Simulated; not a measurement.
Li$_{3}$In$_{2}$:
```xyz
5
Lattice="2.3857 1.3774 4.8866 -2.3857 1.3774 4.8866 0.0000 -2.7547 4.8866" Properties=species:S:1:pos:R:3 pbc="T T T"
Li     0.0000     0.0000     8.7320
Li     0.0000     0.0000     5.9277
Li     0.0000     0.0000     0.0000
In     0.0000     0.0000     3.0552
In     0.0000     0.0000    11.6045
```

This is the PBE-relaxed structure.

### Question
All from PBE (plane waves, PAW), unless another level is named. Estimate the formation energy from the elements (no fitted shifts).

### Answer
-0.31 eV/atom.

### Question
Next, the density of states at the Fermi level?

### Answer
0.22 states/eV per atom (mean over ±0.08 eV).

Space group R-3m. The workflow started from a Materials Project entry (that database holds measured and hypothetical structures alike); the Crystallography Open Database files this formula in space group No. 166, but the cells were not matched. Its standing as an ambient phase is unchecked. The cell was relaxed with PBE under the symmetry of its start; whether a distortion lowers the energy is not shown. The references are the lowest solids computed at this level, not always the standard phases. Scalar-relativistic: spin–orbit coupling is off unless named, which matters more the heavier the elements.

Potentials: the later of the program's two PAW sets.
